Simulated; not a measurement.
The relaxed structure here is a generated cell of BP: the first start was made by a random draw of sites in a space group, and the end was not matched to a known phase here, so it may be hypothetical. Known forms of BP include space group No. 216.

A relaxed structure of BP. All values below come from PBEsol (plane waves to 420 eV, PAW, scalar-relativistic).

```xyz
2
Lattice="0.0000 2.1443 2.1443 2.1443 0.0000 2.1443 2.1443 2.1443 0.0000" Properties=species:S:1:pos:R:3 pbc="T T T"
B      2.1443     2.1443     2.1443
P      0.0000     0.0000     0.0000
```

Question: Determine the symmetry and give the standard cell with its independent sites.

Answer: Space group Fm-3m (No. 225); a = b = c = 4.289 Å, α = β = γ = 90.00°

```
atom  site  symmetry       x       y       z
----  ----  --------  ------  ------  ------
B       4b      m-3m  0.5000  0.5000  0.5000
P       4a      m-3m  0.0000  0.0000  0.0000
```

This is the rock salt type.

Question: Give the shortest distances between elements (the closest pairs, up to four, under 3.6 Å).

Answer: B–P 2.14 Å; B–B 3.03 Å; P–P 3.03 Å.

Volume per atom: 9.86 Å³
Band gap: no gap (metallic)
Density of states at the Fermi level: about 0.34 states/eV/atom (0.05 eV Fermi–Dirac broadening, 19×19×19 k-mesh)

No spin polarisation in the result.

The run could not lose the symmetry of its start, so the end can be a saddle point.

All atoms sit on sites fixed by symmetry, so only the cell could relax.
